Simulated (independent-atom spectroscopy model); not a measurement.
## Ti₄P₃: core-loss edges

Material: Ti₄P₃, density 4.608 g/cm³ (from a cell in the Crystallography Open Database). Calculated core-loss signals from Born partial cross sections, each subshell integrated from its own tabulated edge; fine structure, white lines and giant resonances are missing. The tabulated P 2p energy lies about 5 eV above that of elemental phosphorus, near the values of phosphates. Listed are K, p, d and f edges from 35 to 3200 eV; where a pair is split by more than 0.35 of the window only the lower edge is given, and overlap of windows is ignored.

Conditions: 200 keV beam, collection semi-angle 50 mrad, window 100 eV.

| edge (eV) | assignment | relative intensity | cross section (b) |
| --- | --- | --- | --- |
| 135 | P L2,3 | 100.0 | 70600 |
| 454 | Ti L2,3 | 17.5 | 9290 |
| 2146 | P K | 0.14 | 100 |
